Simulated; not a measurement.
# How far is this ScAg₂ from the hull?

Method: DFT PBE, scalar-relativistic, plane waves, PAW. Settings: cutoff 420 eV, Γ-centred meshes spaced at most about 0.3 Å⁻¹, and about 0.25 Å⁻¹ or finer for metals (2π included), Gaussian smearing. No spin polarisation.

Formation energies are uncorrected and refer to the elements' standard structures at the same level.

Temperature and zero-point effects are left out.

The competitors are the elements and 3 reference phases of this chemical system (from databases or known types: ScAg, ScAg2, ScAg4), relaxed at the same level; other known phases may be missing.

The candidate was reached from: BaAu2 type (P6/mmm).

```cif
data_structure
_symmetry_space_group_name_H-M 'P6/mmm'
_symmetry_Int_Tables_number 191
_cell_length_a 4.7195
_cell_length_b 4.7195
_cell_length_c 3.0512
_cell_angle_alpha 90.000
_cell_angle_beta 90.000
_cell_angle_gamma 120.000
_cell_volume 58.86
loop_
_atom_site_label
_atom_site_type_symbol
_atom_site_symmetry_multiplicity
_atom_site_Wyckoff_symbol
_atom_site_fract_x
_atom_site_fract_y
_atom_site_fract_z
_atom_site_occupancy
Sc1 Sc 1 a 0.00000 0.00000 0.00000 1
Ag1 Ag 2 d 0.66667 0.33333 0.50000 1
```

**Question.** Where does it stand against these competitors?

**Answer.** Not the lowest form: another structure of the same formula lies lower. Its formation energy is -0.180 eV/atom. The lowest competing phase at this composition is this:

```csv
phase,space group,source,share of atoms,ΔE_f (eV/atom)
ScAg2,I4/mmm (No. 139),Materials Project,1.0000,-0.316
```

The candidate lies 136 meV/atom above this phase. The candidate matches no cell in the subsets of the Crystallography Open Database and the Materials Project at hand. It is metastable at best. Whether it is a true minimum wasn't tested by phonons.
